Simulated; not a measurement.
FeCo:
```yaml
crystal:
  lattice:
    - [2.83842, 0.00000, 0.00000]
    - [0.00000, 2.83842, 0.00000]
    - [0.00000, 0.00000, 2.83842]
  atoms:
    - { symbol: Fe, position: [0.00000, 0.00000, 0.00000] }
    - { symbol: Co, position: [0.50000, 0.50000, 0.50000] }
```
The run is spin-polarised; directions of the spins, atom by atom: ↑ ↑.

Relaxed with r²SCAN.

**Question.** Give the Bader charges and basin volumes of the independent atoms, plane-wave PAW r²SCAN.

**Answer.** 

| atom | Bader charge (e) | Bader volume (Å³) |
|---|---|---|
| Fe1 | +0.27 | 10.9 |
| Co2 | -0.27 | 11.9 |

Space group Pm-3m (CsCl type). The r²SCAN relaxation kept the symmetry of its start. The final state is ferromagnetic, chosen from 5 collinear starts compared on coarse meshes (ties went to the first, and starts can fall back to one state), not a proven ground state. Textbook magnetic order: ferromagnetic. Other orbital occupations within this spin state were not tried.

Potentials: the later of the program's two PAW sets.
